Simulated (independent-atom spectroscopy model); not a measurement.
Simulated ion backscattering from a thin film (Rutherford cross sections with L'Ecuyer screening, mean atomic weights, no energy loss or resonances); ideal resolution, and atoms about as light as the ion give no peak. Conditions: 1 MeV ⁴He ions, scattering angle 150°.

Q: Which composition gives this spectrum?

```
energy (keV)  relative intensity
         863                26.9
         878               100.0
```

In this model the signal per atom, relative to the largest, is 0.808 for the peak at 863, 1.00 for the peak at 878.

A. In₃Ru
B. In₂Ru
C. In₃Ru₂
D. In₂Ru₃

A: A. Assignments: 863 Ru, 878 In. Intensity over signal per atom gives Ru 26.9/0.808 ≈ 33, In 100.0/1.00 ≈ 100, in the ratio 1 : 3.
